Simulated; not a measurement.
Input:

Input:
```yaml
crystal:
  lattice:
    - [3.0167135316, 0.0, 0.0]
    - [-1.5083567658, 2.5866837171, 0.0]
    - [0.0, 0.0, 40.0]
  periodic: [true, true, false]
  atoms:
    - { symbol: N, position: [0.3333333333, 0.6666666667, 0.4117095753] }
    - { symbol: Si, position: [0.6666666667, 0.3333333333, 0.4240917465] }
    - { symbol: N, position: [0.6666666667, 0.3333333333, 0.4680149546] }
    - { symbol: Sc, position: [0.0, 0.0, 0.5] }
    - { symbol: N, position: [0.3333333333, 0.6666666667, 0.5319850454] }
    - { symbol: Si, position: [0.3333333333, 0.6666666667, 0.5759082535] }
    - { symbol: N, position: [0.6666666667, 0.3333333333, 0.5882904247] }
kpoints:
  mp_grid: { grid: [24, 24, 1] }
basis: { xc_grid: 2 }
hamiltonian:
  xc: pbe
  pseudopotentials: { kind: paw }
scf:
  occupations: { method: gaussian, width: 0.05 }
relax:
  f_tol: 0.005
  max_steps: 150
output:
  eigenvalues: true
  stress: true
  write_potential: true
  volumetric_format: []
```

Output (shortened):

```
WARN output.stress: scf.convergence.dr2_threshold = 2.5e-8 eV (the default of a walk held to its f_tol) is looser than the 7e-10 eV advised for a printed …
Pseudopotential: N, paw, valence charge 5
Pseudopotential: Si, paw, valence charge 4
Pseudopotential: Sc, paw, valence charge 11
Functional definition: PBE
Crystal: 7 atoms, lattice volume = 312.131 Å³
Basis set: ecut = 420 eV, 5941 PW (Γ), exchange–correlation on 48×48×540 points (8 copies of the dense FFT grid, shifted against one another)
Bands: 27, of which v1, the nominal top of the filled ones, is band 20 counted from 1 (19 counted from 0)
Symmetry: 4 space group operations
Space group: C2/m (ITA 12), of the structure as read, at distance tolerance 6.8e-5 Å
k-points: 157 of 576
SCF iter   1: F=—  HF=-4949.473155 eV  |F-HF|=—  |Δ(HF+E_count)|=         —  Δρ=6.22e-3  dr2=3.67e-1  ethr=1.77e-3  ⟨swp⟩=12.6  Hψ=35379  notcnv=0  defer=60
preconditioner: auto → LDOS
SCF iter   2: F=—  HF=-4949.484379 eV  |F-HF|=—  |Δ(HF+E_count)|=   1.12e-2  Δρ=1.15e-2  dr2=1.68e0  ethr=9.42e-4  ⟨swp⟩=5.1  Hψ=11265  notcnv=0  defer=297  recentre
SCF iter   3: F=—  HF=-4949.423291 eV  |F-HF|=—  |Δ(HF+E_count)|=   6.11e-2  Δρ=3.64e-3  dr2=1.25e-1  ethr=9.42e-4  ⟨swp⟩=3.9  Hψ=8438  notcnv=0  defer=305
SCF iter   4: F=—  HF=-4949.400115 eV  |F-HF|=—  |Δ(HF+E_count)|=   2.32e-2  Δρ=1.20e-3  dr2=1.12e-2  ethr=3.20e-4  ⟨swp⟩=3.2  Hψ=7797  notcnv=0  defer=315
SCF iter   5: F=—  HF=-4949.399233 eV  |F-HF|=—  |Δ(HF+E_count)|=   8.82e-4  Δρ=4.36e-4  dr2=2.03e-3  ethr=2.87e-5  ⟨swp⟩=3.1  Hψ=8227  notcnv=0  defer=313
SCF iter   6: F=—  HF=-4949.399111 eV  |F-HF|=—  |Δ(HF+E_count)|=   1.22e-4  Δρ=2.56e-4  dr2=6.95e-4  ethr=5.20e-6  ⟨swp⟩=2.1  Hψ=5722  notcnv=0  defer=313
SCF iter   7: F=—  HF=-4949.399009 eV  |F-HF|=—  |Δ(HF+E_count)|=   1.02e-4  Δρ=7.96e-5  dr2=6.03e-5  ethr=1.78e-6  ⟨swp⟩=2.7  Hψ=6201  notcnv=0  defer=313
SCF iter   8: F=—  HF=-4949.398768 eV  |F-HF|=—  |Δ(HF+E_count)|=   2.42e-4  Δρ=3.68e-5  dr2=1.12e-5  ethr=1.55e-7  ⟨swp⟩=3.2  Hψ=7803  notcnv=0  defer=313
iter 9 did not close the SCF: its close was put off until two iterations running show no level that it waits for move by more than its bar …
SCF iter   9: F=-4949.398766 eV  HF=-4949.398766 eV  |F-HF|=2.33e-7  |Δ(HF+E_count)|=   1.41e-6  Δρ=8.94e-6  dr2=4.29e-7  ethr=1.60e-9  ⟨swp⟩=28.9  Hψ=57825  notcnv=0
iter 10 did not close the SCF: its close was put off until two iterations running show no level that it waits for move by more than its bar …
SCF iter  10: F=-4949.398766 eV  HF=-4949.398766 eV  |F-HF|=2.25e-8  |Δ(HF+E_count)|=   4.82e-8  Δρ=1.50e-6  dr2=9.53e-9  ethr=1.10e-9  ⟨swp⟩=13.9  Hψ=41372  notcnv=0
SCF iter  11: F=-4949.398766 eV  HF=-4949.398766 eV  |F-HF|=1.34e-8  |Δ(HF+E_count)|=   1.49e-8  Δρ=2.41e-7  dr2=1.22e-10  ethr=2.44e-11  ⟨swp⟩=11.5  Hψ=35673  notcnv=0
SCF 1 converged in 11 iterations: F = -4949.398766 eV  dr2 = 1.22e-10
relax step   1: F+E_penalty+E_count = -4949.39876622 eV  Δ(F+E_penalty+E_count) = +0.000e0 eV  max|allowed force component| = 7.988e-2 eV/Å  Δτ_max = 0.0000 Å  (11 SCF iters, dr2 threshold 6.25e-7 eV, accepted)
Crystal: 7 atoms, lattice volume = 312.131 Å³
iter 1 solved again at ethr=1.17e-5 eV; its pass at ethr=3.10e-3 eV (dr2=4.56e-3 eV) is discarded
SCF iter   1: F=—  HF=-4949.401494 eV  |F-HF|=—  |Δ(HF+E_count)|=         —  Δρ=1.24e-3  dr2=4.69e-3  ethr=1.17e-5  ⟨swp⟩=3.2  Hψ=16916  notcnv=0  defer=313
preconditioner: auto → LDOS
SCF iter   2: F=—  HF=-4949.400741 eV  |F-HF|=—  |Δ(HF+E_count)|=   7.53e-4  Δρ=5.99e-4  dr2=1.33e-3  ethr=1.17e-5  ⟨swp⟩=2.4  Hψ=7311  notcnv=0  defer=313
SCF iter   3: F=—  HF=-4949.400319 eV  |F-HF|=—  |Δ(HF+E_count)|=   4.21e-4  Δρ=1.49e-4  dr2=7.61e-5  ethr=3.42e-6  ⟨swp⟩=2.9  Hψ=8503  notcnv=0  defer=313
SCF iter   4: F=—  HF=-4949.400063 eV  |F-HF|=—  |Δ(HF+E_count)|=   2.56e-4  Δρ=4.29e-5  dr2=5.24e-6  ethr=1.95e-7  ⟨swp⟩=3.1  Hψ=8355  notcnv=0  defer=313
iter 5 did not close the SCF: its close was put off until two iterations running show no level that it waits for move by more than its bar …
SCF iter   5: F=-4949.400067 eV  HF=-4949.400066 eV  |F-HF|=1.67e-6  |Δ(HF+E_count)|=   2.74e-6  Δρ=1.05e-5  dr2=2.47e-7  ethr=1.02e-9  ⟨swp⟩=25.6  Hψ=57174  notcnv=0
iter 6 did not close the SCF: its close was put off until two iterations running show no level that it waits for move by more than its bar …
SCF iter   6: F=-4949.400068 eV  HF=-4949.400067 eV  |F-HF|=3.09e-7  |Δ(HF+E_count)|=   1.46e-6  Δρ=2.69e-6  dr2=1.58e-8  ethr=6.34e-10  ⟨swp⟩=15.0  Hψ=42995  notcnv=0
SCF iter   7: F=-4949.400068 eV  HF=-4949.400068 eV  |F-HF|=5.28e-8  |Δ(HF+E_count)|=   2.63e-7  Δρ=6.40e-7  dr2=1.05e-9  ethr=4.06e-11  ⟨swp⟩=13.1  Hψ=39072  notcnv=0
SCF 2 converged in 7 iterations: F = -4949.400068 eV  dr2 = 1.05e-9
relax step   2: F+E_penalty+E_count = -4949.40006758 eV  Δ(F+E_penalty+E_count) = -1.301e-3 eV  max|allowed force component| = 5.286e-2 eV/Å  Δτ_max = 0.0153 Å  (7 SCF iters, dr2 threshold 3.99e-7 eV, accepted)
Crystal: 7 atoms, lattice volume = 312.131 Å³
SCF iter   1: F=—  HF=-4949.400935 eV  |F-HF|=—  |Δ(HF+E_count)|=         —  Δρ=6.60e-4  dr2=1.16e-3  ethr=3.28e-5  ⟨swp⟩=2.3  Hψ=10072  notcnv=0  defer=300
preconditioner: auto → LDOS
SCF iter   2: F=—  HF=-4949.400656 eV  |F-HF|=—  |Δ(HF+E_count)|=   2.79e-4  Δρ=3.06e-4  dr2=2.74e-4  ethr=2.97e-6  ⟨swp⟩=3.1  Hψ=9764  notcnv=0  defer=300
SCF iter   3: F=—  HF=-4949.400545 eV  |F-HF|=—  |Δ(HF+E_count)|=   1.11e-4  Δρ=5.35e-5  dr2=9.27e-6  ethr=7.02e-7  ⟨swp⟩=3.0  Hψ=7867  notcnv=0  defer=300
SCF iter   4: F=—  HF=-4949.400298 eV  |F-HF|=—  |Δ(HF+E_count)|=   2.47e-4  Δρ=2.15e-5  dr2=1.43e-6  ethr=2.38e-8  ⟨swp⟩=3.5  Hψ=8795  notcnv=0  defer=300
SCF iter   5: F=-4949.400297 eV  HF=-4949.400297 eV  |F-HF|=4.64e-8  |Δ(HF+E_count)|=   3.06e-7  Δρ=4.30e-6  dr2=5.28e-8  ethr=4.48e-10  ⟨swp⟩=23.8  Hψ=53997  notcnv=0
SCF 3 converged in 5 iterations: F = -4949.400297 eV  dr2 = 5.28e-8
relax step   3: F+E_penalty+E_count = -4949.40029733 eV  Δ(F+E_penalty+E_count) = -2.298e-4 eV  max|allowed force component| = 2.046e-2 eV/Å  Δτ_max = 0.0084 Å  (5 SCF iters, dr2 threshold 1.75e-7 eV, accepted)
Crystal: 7 atoms, lattice volume = 312.131 Å³
SCF iter   1: F=—  HF=-4949.400576 eV  |F-HF|=—  |Δ(HF+E_count)|=         —  Δρ=9.10e-5  dr2=2.67e-5  ethr=3.36e-7  ⟨swp⟩=2.0  Hψ=9186  notcnv=0
preconditioner: auto → LDOS
SCF iter   2: F=—  HF=-4949.400325 eV  |F-HF|=—  |Δ(HF+E_count)|=   2.51e-4  Δρ=5.23e-5  dr2=8.48e-6  ethr=6.86e-8  ⟨swp⟩=3.1  Hψ=9758  notcnv=0
SCF iter   3: F=—  HF=-4949.400322 eV  |F-HF|=—  |Δ(HF+E_count)|=   2.78e-6  Δρ=6.91e-6  dr2=2.03e-7  ethr=2.18e-8  ⟨swp⟩=3.0  Hψ=7900  notcnv=0
SCF iter   4: F=-4949.400322 eV  HF=-4949.400322 eV  |F-HF|=1.02e-7  |Δ(HF+E_count)|=   1.36e-7  Δρ=3.00e-6  dr2=2.72e-8  ethr=1.61e-10  ⟨swp⟩=22.2  Hψ=49218  notcnv=0
SCF 4 converged in 4 iterations: F = -4949.400322 eV  dr2 = 2.72e-8
relax step   4: F+E_penalty+E_count = -4949.40032229 eV  Δ(F+E_penalty+E_count) = -2.496e-5 eV  max|allowed force component| = 7.125e-4 eV/Å  Δτ_max = 0.0010 Å  (4 SCF iters, dr2 threshold 6.28e-8 eV, accepted)
Crystal: 7 atoms, lattice volume = 312.131 Å³
iter 1 solved again at ethr=1.08e-10 eV; its pass at ethr=3.10e-3 eV (dr2=4.22e-8 eV) is discarded
SCF iter   1: F=—  HF=-4949.400549 eV  |F-HF|=—  |Δ(HF+E_count)|=         —  Δρ=3.92e-6  dr2=4.26e-8  ethr=1.08e-10  ⟨swp⟩=2.6  Hψ=14245  notcnv=0
preconditioner: auto → LDOS
SCF iter   2: F=—  HF=-4949.400322 eV  |F-HF|=—  |Δ(HF+E_count)|=   2.27e-4  Δρ=5.08e-6  dr2=8.49e-8  ethr=1.08e-10  ⟨swp⟩=4.6  Hψ=11694  notcnv=0
SCF iter   3: F=-4949.400322 eV  HF=-4949.400322 eV  |F-HF|=5.92e-9  |Δ(HF+E_count)|=   2.25e-9  Δρ=1.71e-6  dr2=6.70e-9  ethr=6.41e-11  ⟨swp⟩=14.4  Hψ=43339  notcnv=0
SCF 5 converged in 3 iterations: F = -4949.400322 eV  dr2 = 6.70e-9
relax step   5: F+E_penalty+E_count = -4949.40032230 eV  Δ(F+E_penalty+E_count) = -9.725e-9 eV  max|allowed force component| = 7.001e-4 eV/Å  Δτ_max = 0.0000 Å  (3 SCF iters, accepted)
WARN: The output density's exchange-correlation potential varies sharply where the density is thin …
the relaxation is at rest under the 4 symmetry operations that the run kept from its start: a minimum is not shown …
SCF converged after 3 iterations
Stability not checked: this state was not tested for a lower state beside it, because too few of the mixer's solves of this state at the end of the SCF gave a …
Free energy (F): -4949.400322 eV
Harris-Foulkes:  -4949.400322 eV  (|F-HF|=5.92e-9)
Internal energy: -4949.398330 eV  (E = F + TS)
E sigma→0 (E₀):  -4949.399326 eV
Entropy (-TS):   -0.001993 eV (-0.285 meV/atom)
Fermi energy:    -6.951159 eV
--- Per-component energies (eV) ---
  E_band       = -700.004766
  E_kinetic    = 879.494353
  E_local      = -129548.487276  (includes V_loc(G=0)·N_el)
  E_nonlocal   = 310.038058
  E_hartree    = 64194.724133
  E_xc         = -459.249346
  E_vxc        = -533.944585  (∫ρ·V_xc dr)
  E_paw        = -2489.644198  (= ΣΔE_a)
  E_vpaw       = -196.565814  (= ΣTr[D̂ρ^β])
  E_aug_tail   = 0.000409  (compensation charges beyond the density's cutoff)
  E_ewald      = 62163.725538
  E_smearing   = -0.001993  (= −TS)
  E_closure    =  0.000000  (closes the sum)
  Σ components = -4949.400322   (vs F -4949.400322, Δ=0.00e0)
  [band-id]    e_kinetic+e_local+e_nonlocal+2·e_hartree+e_vxc+e_vpaw+e_augmentation_tail = -700.016590   (vs E_band -700.004766, Δ=-1.18e-2)
--- Forces (eV/Å), atoms counted from 1 ---
  atom   1  N      0.00000000     0.00028534     0.00020696
  atom   2  Si     0.00000000    -0.00023877    -0.00022296
  atom   3  N      0.00000000    -0.00070008     0.00007900
  atom   4  Sc     0.00000000     0.00000000     0.00000000
  atom   5  N      0.00000000     0.00070008    -0.00007900
  atom   6  Si     0.00000000     0.00023877     0.00022296
  atom   7  N      0.00000000    -0.00028534    -0.00020696
  max |Σ_I F_I| component: 0.0 eV/Å
--- 2D stress c σ (N/m, compression-positive) ---
       -3.713743       0.000000       0.000000
        0.000000      -1.245614       0.000000
        0.000000       0.000000       0.000000
  P = ½ c Tr σ = -2.4797 N/m
--- Band table (eV; the first three rows and the last of 157) ---
  k-point 0: bands = ["-53.9607", "-32.7526", "-32.3155", "-32.3096", "-23.5129", "-23.4384", "-20.5534", "-19.6960", "-12.5816", "-10.9915", "-9.2260", "-9.2005", "-9.1397", "-9.1162", "-8.5912", "-7.9195", "-7.8558", "-7.6456", "-6.1578", "-6.1161", …
  k-point 1: bands = ["-53.9585", "-32.7486", "-32.3256", "-32.3187", "-23.4863", "-23.4131", "-20.5319", "-19.6937", "-12.5550", "-11.0042", "-9.2850", "-9.2752", "-9.2563", "-9.2308", "-8.5445", "-7.9155", "-7.9099", "-7.5672", "-6.2139", "-6.1847", …
  k-point 2: bands = ["-53.9520", "-32.7367", "-32.3724", "-32.3281", "-23.4070", "-23.3377", "-20.4692", "-19.6870", "-12.4790", "-11.0445", "-9.6660", "-9.6577", "-9.3427", "-9.3173", "-8.4777", "-7.9847", "-7.8842", "-7.4745", "-6.4765", "-6.2601", …
  k-point 156: bands = ["-53.8343", "-32.9989", "-32.6772", "-32.5122", "-21.3197", "-21.3092", "-19.7155", "-19.5985", "-14.0265", "-13.9808", "-12.2043", "-12.1224", "-10.5144", "-10.3550", "-9.8018", "-9.2697", "-8.2655", "-7.7427", "-7.3835", "-7.3588", …
  ° read free of the cell's end (the report's vacuum.weakly_bound_levels)
--- Relaxed structure (5 steps of the walk, 5 accepted, 0 SCFs on fresh bases) ---
  F+E_penalty+E_count = -4949.40032230 eV   max|allowed force component| = 7.001e-4 eV/Å
  cell:  # Å, volume = 312.1314 Å³
    - [3.0167135316, 0.0, 0.0]
    - [-1.5083567658, 2.5866837171, 0.0]
    - [0.0, 0.0, 40.0]
  atoms:
    - { symbol: N, position: [0.32914152393329177, 0.6582830478665836, 0.41194790495709016] }
    - { symbol: Si, position: [0.6632531108563179, 0.3265062217126358, 0.4242223225895246] }
    - { symbol: N, position: [0.6657473855416223, 0.33149477108324454, 0.468149255100915] }
    - { symbol: Sc, position: [0.0, -1.0778080153764594e-19, 0.5] }
    - { symbol: N, position: [0.3342526144583777, 0.6685052289167555, 0.531850744899085] }
    - { symbol: Si, position: [0.336746889143682, 0.6734937782873641, 0.5757776774104754] }
    - { symbol: N, position: [0.6708584760667082, 0.34171695213341635, 0.58805209504291] }
```

Cost: around 5 core-minutes (rough) on shared cores.

This run is a variant of the relaxed cell: strain +1 % along x, +0 % along y, atoms relaxed.

The layer was typed in or built on a layer type; whether it exists free-standing was not checked. The strained cell keeps its size and symmetry.

Potentials: the later of the program's two PAW sets.

The program is a plane-wave DFT code.
